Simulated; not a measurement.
**Mg2TeS (ordering on zincblende) under strain**

Mg2TeS, ordered on the zincblende lattice (P-4m2) with 4 atoms a cell, relaxed with r2SCAN. It is tetragonal, P-4m2 (No. 115); a = 4.300 Å, c = 6.008 Å in the conventional setting, 27.77 Å³ an atom. S is surrounded by 4 Mg at 2.51 Å; Mg is surrounded by 2 S at 2.51 Å and 2 Te at 2.75 Å; Te is surrounded by 4 Mg at 2.75 Å.

The axes x, y and z are those of this cell:
```xyz
4
Lattice="4.2997 0.0000 0.0000 0.0000 4.2997 0.0000 0.0000 0.0000 6.0079" Properties=species:S:1:pos:R:3 pbc="T T T"
S     0.0000    0.0000    0.0000
Mg    0.0000    2.1498    4.7195
Te    2.1498    2.1498    3.0040
Mg    2.1498    0.0000    1.2884
```

Unstrained: The PBE gap is indirect, 1.718 eV (R to Γ), below the direct gap of 1.798 eV at Γ. The r2SCAN gap is indirect, 2.203 eV (R to Γ), below the direct gap of 2.292 eV at Γ. With HSE06 the valence top lies at R and the conduction bottom at Γ, 2.507 eV higher; the smallest vertical gap, at Γ, is 2.598 eV. Meshes: PBE 6×6×4, r2SCAN 6×6×4, HSE06 4×4×4. Strains are changes of length per length. After each strain the atoms were relaxed again with r2SCAN within the symmetry that the strain leaves, so tilts or polar shifts that break it weren't tested; points keep the names that they have in the unstrained zone. The calculation is spin-unpolarised, and the structure need not be a phase that has been made.

Changes of the least gap in eV (an overlap counts as a negative gap):
```tsv
strain	volume change (%)	space group	PBE	r2SCAN	HSE06	energy rise, r2SCAN (meV/atom)
biaxial -2.09 % in x and y, z held	-4.1	P-4m2	-0.042	-0.059	-0.048	8.1
isotropic +5.66 % on every length	+18.0	P-4m2	-0.227	-0.193	-0.237	98.8
```

Biaxial -2.09 % in x and y, z held. HSE06: the gap goes from 2.507 to 2.459 eV (-0.048 eV). Stress change with r2SCAN, compression positive: xx +2.34, yy +2.34, zz +1.87 GPa.

Isotropic +5.66 % on every length. HSE06: the gap goes from 2.507 to 2.270 eV (-0.237 eV). Stress change with r2SCAN, compression positive: xx -5.61, yy -5.61, zz -5.34 GPa. For HSE06, dE_g/d ln V = -1.4 eV over this step.

No spin-orbit coupling is included; it can move band edges with weight on the heavy atoms by tenths of an eV.

The meshes of the hybrids are coarse, so their gaps aren't converged to the digits shown.

Wall-clock times with 4 atoms in the input: PBE single point (2 runs), 4.8 to 5.7 s each on 4 threads; PBE band structure, 8.7 s on 2 threads; r2SCAN single point (3 runs), 9.4 to 15 s each on 2 to 4 threads; PBE relaxation, 15 s on 2 threads; r2SCAN relaxation, 30 s on 2 threads; HSE06 single point (3 runs), 71 s to 1.7 min each on 2 to 4 threads. They ran on Arm Neoverse N1 or Arm Neoverse V2. Launch command of the longest: `dft run input.yaml --threads 4 --pin off --max-ram 3686MiB --backend cpu --events-out ev --progress --plain --runs-dir out`. Each time covers all that its run computed. The hosts were shared, and the program was a development build.
